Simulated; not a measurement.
# CsNbNiO₂F₄: field gradients at two levels of theory

Cell: a computed structure from the Materials Project (it need not be an observed phase), taken as it stands.

```
Cs Nb Ni O F
1.0
     5.21321   -5.29400    0.00000
     5.21321    5.29400    0.00000
    -5.18004    0.00000    5.26092
Cs Nb Ni O F
2 2 2 4 8
Cartesian
  2.6232 -1.3340 2.6305
  5.2132 1.4410 0.0000
  -1.4078 -2.5583 3.9947
  6.6542 -2.5583 1.2663
  1.3314 -5.2882 3.9368
  3.9150 -5.2882 1.3241
  7.7914 -1.2819 0.7031
  -2.5450 -1.2819 4.5578
  5.2132 -2.1957 0.0000
  2.6232 1.9496 2.6305
  5.7436 -1.3753 2.6415
  2.6232 -4.5259 2.6305
  3.1369 1.3115 5.2603
  -0.4972 -1.3753 2.6194
  0.0565 1.2816 2.0639
  5.1899 1.2816 3.1971
  5.2132 4.6042 0.0000
  2.1095 1.3115 0.0007
```

Sites (sets of like atoms) are named by element and the number of their first atom in this list.

First run. Level of theory: DFT, PBE, plane waves and PAW, scalar-relativistic, collinear spin, 420 eV cutoff, Γ-centred 4×4×5 k-points, Fermi–Dirac smearing 0.02 eV. Start moments as typed (μB): 0 0 0 0 2 -2 0 0 0 0 0 0 0 0 0 0 0 0 by atom.

| site | atom | V_zz (10²¹ V/m²) | η | m (μB) |
| --- | --- | --- | --- | --- |
| Cs1 | 1 | 2.27 | 0.03 | 0.00 |
| Cs2 | 2 | 2.05 | 0.34 | 0.00 |
| Nb | 3 | 13.92 | 0.60 | 0.00 |
| Ni | 5 | 5.35 | 0.16 | 1.59 |
| O7 | 7 | -2.82 | 0.80 | -0.04 |
| O9 | 9 | 1.12 | 0.37 | 0.00 |
| O10 | 10 | 1.29 | 0.87 | 0.00 |
| F11 | 11 | 7.45 | 0.49 | 0.03 |
| F12 | 12 | 10.91 | 0.46 | 0.00 |
| F13 | 13 | 8.09 | 0.40 | -0.04 |
| F15 | 15 | 7.96 | 0.33 | -0.04 |
| F17 | 17 | 11.64 | 0.37 | 0.00 |

Second run. The same atoms and settings, except that a Hubbard term is added (U = 5.0 eV on Ni d).

**Question.** What does the second run give?

**Answer.** 

```csv
site,atom,V_zz,η,change of V_zz,m (μB)
Cs1,1,2.34,0.04,+0.07,0.00
Cs2,2,2.04,0.39,-0.01,0.00
Nb,3,13.93,0.58,+0.01,0.00
Ni,5,5.41,0.10,+0.06,1.71
O7,7,-2.54,0.81,+0.28,-0.02
O9,9,1.13,0.36,+0.01,0.00
O10,10,1.32,0.82,+0.03,0.00
F11,11,7.05,0.47,-0.40,0.02
F12,12,9.18,0.48,-1.73,0.00
F13,13,7.60,0.39,-0.49,-0.02
F15,15,7.30,0.35,-0.66,-0.03
F17,17,9.66,0.40,-1.98,0.00
```

The largest change of V_zz is on F17, from 11.64 to 9.66. In per cent, |V_zz| changes by 0 to +3 on Cs, 0 on Nb, +1 on Ni, -10 to +2 on O, -17 to -5 on F (all sites that start above 0.5).

Without spin–orbit coupling (the program notes it for Cs and Nb) the gradients can shift by some per cent, and by up to a factor of two, as the program warns. With these PAW files V_zz is typically within 2 to 3 % of all-electron values, but misses above 10 % occur on Ni. The magnetic order is the one that the run reached from its start moments, not necessarily the measured one.
For the first run: The largest force is 0.6 eV/Å, so the atoms aren't at the calculated equilibrium and relaxing them would move these values.
For the second run: The largest force is 1.1 eV/Å, so the atoms aren't at the calculated equilibrium and relaxing them would move these values.

Time and hardware: of two timed runs behind this (inputs of 18 atoms), the shorter needed 6.1 min of wall time and the longer 6.4 min, on 2 threads of Arm Neoverse V2. Launch command: `dft run input.yaml --threads 2 --pin off --max-ram 5120MiB --backend cpu --events-out ev --progress --plain --runs-dir out`. The hosts were shared, so the times are rough. The program was a development build.
